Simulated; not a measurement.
Rb₂ZnF₄:
```yaml
crystal:
  lattice:
    - [-2.06583, 2.06583, 6.83753]
    - [2.06583, -2.06583, 6.83753]
    - [2.06583, 2.06583, -6.83753]
  atoms:
    - { symbol: Rb, position: [0.35385, 0.35385, 0.00000] }
    - { symbol: Rb, position: [0.64615, 0.64615, 0.00000] }
    - { symbol: Zn, position: [0.00000, 0.00000, 0.00000] }
    - { symbol: F, position: [0.14688, 0.14688, 0.00000] }
    - { symbol: F, position: [0.85312, 0.85312, 0.00000] }
    - { symbol: F, position: [0.50000, 0.00000, 0.50000] }
    - { symbol: F, position: [0.00000, 0.50000, 0.50000] }
```

Relaxed with r²SCAN. Special points in fractions of this cell's reciprocal vectors: Γ (0.000, 0.000, 0.000); X (0.000, 0.000, 0.500); P (0.250, 0.250, 0.250); N (0.000, 0.500, 0.000); M (0.500, 0.500, -0.500); S (0.273, 0.727, -0.273); S0 (-0.273, 0.273, 0.273); R (-0.046, 0.046, 0.500); G (0.500, 0.500, -0.046).

Problem. List the band energies nearest the valence-band maximum at these points for DFT-r²SCAN with PAW potentials.

Solution. In eV from the valence-band maximum; about four levels below and three above (degenerate sets whole), none deeper than 8.9 eV; points with the same levels are listed once.

```json
[
 {"k": "Γ", "below": "-1.44 -1.44 -1.30 -1.30 -1.26", "above": "5.16 8.21 8.23"},
 {"k": "X", "below": "-1.28 -1.25 -0.15 0.00", "above": "7.93 8.50 8.99"},
 {"k": "P", "below": "-1.27 -1.27 -0.15 0.00", "above": "8.17 8.17 9.04"},
 {"k": "N", "below": "-1.65 -1.50 -1.35 -0.12", "above": "8.11 8.16 8.35"},
 {"k": "M", "below": "-1.41 -1.41 -1.32 -1.32 -1.30", "above": "6.18 6.86 7.85"},
 {"k": "S", "below": "-1.61 -1.50 -1.35 -0.13", "above": "8.09 8.24 8.25"},
 {"k": "R", "below": "-1.30 -1.25 -0.16 -0.04", "above": "7.97 8.47 8.97"}
]
```

Space group I4/mmm. The workflow started from a Materials Project entry (that database holds measured and hypothetical structures alike); the Crystallography Open Database copy checked does not list it. Its standing as an ambient phase is unchecked. Symmetry was held in the r²SCAN relaxation; whether a distortion lowers the energy is not shown. Scalar-relativistic: spin–orbit coupling is off unless named, which matters more the heavier the elements.

Potentials: the later of the program's two PAW sets.
